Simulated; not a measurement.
The elements of this relaxed trial crystal are hidden behind letters.

```
lattice vectors (Å)
   3.6629   -3.8447    0.0000
   3.6629    3.8447    0.0000
   0.0000    0.0000    3.5296
fractional positions
X 0.0000 0.0000 0.0000
Z 0.5000 0.5000 0.5000
Q 0.6789 0.3211 0.0000
Q 0.3211 0.6789 0.0000
Q 0.2159 0.2159 0.5000
Q 0.7841 0.7841 0.5000
```

Method: DFT PBE, scalar-relativistic, plane waves, PAW. Plane waves to 420 eV, an 8×8×10 mesh through Γ for the 6-atom cell and 0.10 eV Gaussian smearing; no spin polarisation.

| Quantity | Value |
| --- | --- |
| Space group | Cmmm (No. 65) |
| Conventional cell | a = 7.326 Å, b = 7.689 Å, c = 3.530 Å |
| Volume per atom | 16.57 Å³ |
| Density | 6.88 g/cm³ |
| Formation energy | −1.86 eV/atom |
| Gap on the 8×8×10 mesh of the 6-atom cell | 0 eV (the bands overlap slightly) |

Energies are uncorrected and count from the elements' standard states at the same level.

Question: X is a lanthanide, Z is a p-block element of period 6 and Q is a p-block element of period 2. Which elements are they?

Answer: X = La, Z = Bi, Q = O, so the formula is LaBiO4. Density times volume gives a mean mass of 6.88 × 16.57/1.6605 = 68.7 u per atom, and this set has 68.6 u. La has 6 O at 2.37–2.47 Å; around Bi lie 2 O at 2.08 Å and 4 O at 2.24 Å; around O on a site of symmetry m2m lie 2 Bi at 2.24 Å and 1 La at 2.47 Å; 1 more site not described. Other sets within the hints have nearly the same mass, so mass alone doesn't settle it; this one was computed.

Spin–orbit coupling, which can matter for Bi, is left out. The zero gap may come from the functional, which often closes small gaps, or the cell may be a true semimetal. Symmetry constrained the relaxation, so the result can be a saddle point.

Wall-clock times with 6 atoms in the input, where recorded: PBE single point, 1.7 s; PBE cell relaxation, 15 s. They ran on 4 threads of Arm Neoverse V1. Launch command: `dft run input.yaml --threads 4 --pin off --max-ram 8192MiB --backend cpu --events-out ev --progress --plain --runs-dir out`. This isn't a like-for-like benchmark. The hosts were shared, and the program was a development build.
